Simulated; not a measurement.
## SnTe3 and its competing phases

Method: DFT PBE, scalar-relativistic, plane waves, PAW. All cells share a 420 eV cutoff and Γ-centred k meshes spaced at most about 0.3 Å⁻¹ (about 0.25 or finer for metals, 2π included). No spin polarisation.

Energies over the elements count from the elements' standard structures at the same level, with no fitted energy shifts. The references include grey tin.

All energies are static (0 K, no zero-point motion). These runs have no spin–orbit coupling, which can matter for Te. The reference form of Te is held partly by dispersion forces, which this level lacks.

The competitors are the elements and 3 reference phases of this chemical system (from databases or known types: Sn3Te, SnTe, SnTe3), relaxed at the same level; other known phases may be missing.

The candidate was reached from: Na3Hg type (P6_3/mmc).

```yaml
crystal:
  lattice:
    - [6.82086, 0.00000, 0.00000]
    - [-3.41043, 5.90704, 0.00000]
    - [0.00000, 0.00000, 5.87389]
  atoms:
    - { symbol: Sn, position: [0.66667, 0.33333, 0.25000] }
    - { symbol: Sn, position: [0.33333, 0.66667, 0.75000] }
    - { symbol: Te, position: [0.35147, 0.17574, 0.75000] }
    - { symbol: Te, position: [0.82427, 0.17574, 0.75000] }
    - { symbol: Te, position: [0.82427, 0.64853, 0.75000] }
    - { symbol: Te, position: [0.64853, 0.82427, 0.25000] }
    - { symbol: Te, position: [0.17574, 0.82427, 0.25000] }
    - { symbol: Te, position: [0.17574, 0.35147, 0.25000] }
```

The lowest competing mixture at this composition:

```json
{"phase": "Te", "space group": "-", "source": "element", "share of atoms": "0.5000", "ΔE_f (eV/atom)": "0.000"}
{"phase": "SnTe", "space group": "Fm-3m (No. 225)", "source": "Materials Project", "share of atoms": "0.5000", "ΔE_f (eV/atom)": "-0.288"}
```

Q: What are the hull's energy here, the candidate's formation energy and its margin?

A: The hull lies at -0.144 eV/atom, the weighted sum of the last column. The candidate has 0.197 eV/atom, which is 0.34 eV/atom above it. The candidate matches no cell in the subsets of the Crystallography Open Database and the Materials Project at hand. The margin is far too high for a likely synthesis. It has the Ni3Sn (D0_19) type.
